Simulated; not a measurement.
An input:

Input:
```yaml
crystal:
  lattice:
    - [11.8373204973, 0.0, 0.0]
    - [0.0, 4.2075061772, 0.0]
    - [0.0, 0.0, 4.5788910396]
  atoms:
    - { symbol: Sn, position: [0.6220741456, 0.75, 0.3857798024] }
    - { symbol: Sn, position: [0.3779258544, 0.25, 0.6142201976] }
    - { symbol: Sn, position: [0.8779258544, 0.25, 0.8857798024] }
    - { symbol: Sn, position: [0.1220741456, 0.75, 0.1142201976] }
    - { symbol: Se, position: [0.1456771089, 0.25, 0.5192784006] }
    - { symbol: Se, position: [0.8543228911, 0.75, 0.4807215994] }
    - { symbol: Se, position: [0.3543228911, 0.75, 0.0192784006] }
    - { symbol: Se, position: [0.6456771089, 0.25, 0.9807215994] }
kpoints:
  mp_grid: { grid: [3, 7, 6] }
basis: { xc_grid: 2 }
hamiltonian:
  xc: pbe
  pseudopotentials: { kind: paw }
scf:
  occupations: { method: gaussian, width: 0.01 }
relax:
  f_tol: 0.01
  max_steps: 60
  cell: { stress_tol: 0.008 }
output: { eigenvalues: true }
```

### Question
How many symmetry operations and irreducible k-points will the run report?

### Answer
8 operations, 32 of 126 k-points.

### Question
With a cutoff of 420 eV, how many plane waves at Γ?

### Answer
4399.

It took about 3 core-minutes (a rough figure) on shared server cores.

Space group Pnma. The cell was relaxed with PBE under the symmetry of its start. A crystal of weakly bound layers computed without a dispersion correction: the cell and the soft elastic constants depend strongly on that. Spin–orbit coupling is left out wherever it is not named.

Potentials: the later of the program's two PAW sets.

The program is a plane-wave DFT code.
